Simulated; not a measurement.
ZnS:
```
CELL_PARAMETERS angstrom
      0.00000     2.72170     2.72170
      2.72170     0.00000     2.72170
      2.72170     2.72170     0.00000
ATOMIC_POSITIONS crystal
  S  0.75000 0.75000 0.75000
  Zn 0.00000 0.00000 0.00000
```

Relaxed with PBE.

Give charges and volumes of the independent atoms from Bader basins, PBE in a plane-wave PAW code.



| atom | Bader charge (e) | Bader volume (Å³) |
|---|---|---|
| S1 | -0.89 | 26.3 |
| Zn2 | +0.89 | 14.0 |

Space group F-43m (zinc blende). The PBE relaxation kept the symmetry of its start; phonons on a q-mesh show no instability.

Potentials: the later of the program's two PAW sets.
